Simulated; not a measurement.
AlN in space group P4_2/mnm (No. 136; Al on 4g, N on 4f) at seven volumes, the unnamed program at the PBEsol level (PAW), shape and atoms relaxed at each. One row is withheld.

```
V (Å³/atom)  P (GPa)  gap on the k-mesh (eV)
-----------  -------  ----------------------
9.910          20.77                    4.34
10.237         12.90                    4.15
10.564             ?                       ?
10.890          0.00                    3.76
11.217         -5.23                    3.57
11.544         -9.77                    3.38
11.870        -13.71                    3.20
```

Task: Fit the shown pressures and predict the withheld one.

Result: Third-order Birch–Murnaghan: P = (3/2)B₀(x^(7/2) − x^(5/2))[1 + (3/4)(B′ − 4)(x − 1)] with x = (V₀/V)^(2/3). Least squares on the six rows gives V₀ = 10.890 Å³/atom, B₀ = 186.1 GPa, B′ = 3.59. At V = 10.564, x = 1.0205 and P = 5.97 GPa. The run itself gave 6.01 GPa.

Task: Do the same for the gap.

Result: A parabola in y = ln(V/V₀) gives E_g = 3.76 + (-6.4)y + (-2)y² eV; at y = -0.0304 that is 3.95 eV. The run gave 3.96 eV.

The start of the workflow was typed in or built on a structure type; neither database checked (COD, Materials Project) lists it. It is not the phase usual at ambient conditions (wurtzite, space group No. 186). Symmetry was held in the PBEsol relaxation; whether a distortion lowers the energy is not shown.

Potentials: the earlier of the program's two PAW sets. The files were generated under PBE; for other functionals the program regenerates the frozen cores, and for LDA and PBEsol the local potential too.
